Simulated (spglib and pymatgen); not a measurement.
**Ca(MgBi)₂ structure problem**

A powder of Ca(MgBi)$_{2}$ is trigonal.

Simulated powder pattern, Cu Kα1, λ = 1.54056 Å (kinematic, ideal powder, no thermal factors, no anomalous dispersion; the 18 strongest lines at most, above 1 %, up to 2θ = 90°):

```tsv
2θ (°)	I/Imax (%)
21.53	22
23.00	24
24.45	100
31.71	33
37.76	39
41.29	36
44.67	27
45.50	20
50.11	9.4
57.18	14
60.56	18
61.79	12
64.31	9.8
64.41	8.8
68.17	7.1
70.57	15
85.83	7.2
89.16	8.6
```

Assign Miller indices and find the cell.

Centring P, a = b = 4.7611 Å, c = 7.7286 Å, α = β = 90.00°, γ = 120.00°. Lines: 21.53° (1 0 -1 0), 23.00° (0002), 24.45° (0 1 -1 1)+(1 0 -1 1), 31.71° (0 1 -1 2)+(1 0 -1 2), 37.76° (1 1 -2 0), 41.29° (1 0 -1 3)+(0 1 -1 3), 44.67° (1 1 -2 2), 45.50° (2 0 -2 1)+(0 2 -2 1), 50.11° (2 0 -2 2)+(0 2 -2 2), 57.18° (0 2 -2 3)+(2 0 -2 3), 60.56° (1 2 -3 1)+(2 1 -3 1), 61.79° (1 1 -2 4), 64.31° (1 0 -1 5)+(0 1 -1 5), 64.41° (1 2 -3 2)+(2 1 -3 2), 68.17° (3 0 -3 0), 70.57° (2 1 -3 3)+(1 2 -3 3), 85.83° (3 1 -4 1)+(1 3 -4 1), 89.16° (2 1 -3 5)+(1 2 -3 5). The structure behind the pattern has space group P-3m1 (No. 164); the lines alone need not fix it.

Structure: Materials Project mp-29208, relaxed with DFT. Analysis: spglib and pymatgen, 0.01 Å.
